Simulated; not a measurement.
The start is a database structure of PbO2 (Materials Project). The cell and all atomic positions are relaxed at zero pressure with PBE (plane waves to 420 eV, PAW, scalar-relativistic). The first steps use a coarse 5×5×7 k-mesh.

Initial structure:
```
CELL_PARAMETERS angstrom
      4.99496     0.00000     0.00000
      0.00000     4.99496     0.00000
      0.00000     0.00000     3.40900
ATOMIC_POSITIONS crystal
  Pb 0.00000 0.00000 0.00000
  Pb 0.50000 0.50000 0.50000
  O  0.30743 0.30743 0.00000
  O  0.69257 0.69257 0.00000
  O  0.19257 0.80743 0.50000
  O  0.80743 0.19257 0.50000
```

| Quantity | Value |
|---|---|
| Outcome | The space group stays P4₂/mnm (No. 136) (the run could not lower it); the end is rutile type, with 6 atoms in the primitive cell |
| Shortest distances (start → end) | The closest pairs of elements (up to four, under 3.6 Å), start → end: O–Pb 2.17 → 2.21 Å; O–O 2.72 → 2.76 Å; Pb–Pb 3.41 → 3.44 Å |
| Band gap at the end | zero, with touching bands (no spin-orbit coupling). The gap comes from the SCF mesh and the high-symmetry points alone |
| Optimiser moves | 10 |

Relaxed structure:

Space group P4₂/mnm (No. 136); a = b = 5.082 Å, c = 3.444 Å, α = β = γ = 90.00°

| atom | site | symmetry | x | y | z |
|---|---|---|---|---|---|
| Pb | 2a | m.mm | 0.0000 | 0.0000 | 0.0000 |
| O | 4f | m.2m | 0.3080 | 0.3080 | 0.0000 |

Final values are on a 9×9×14 k-mesh of the relaxed cell. No spin polarisation in the result. PBE underestimates gaps and can close small ones, so the zero gap doesn't show that PbO2 is a semimetal. Spin-orbit coupling is left out, but matters little here, as the band edges are mostly O 2p and Pb 6s states.

The run could not lose the symmetry of its start.
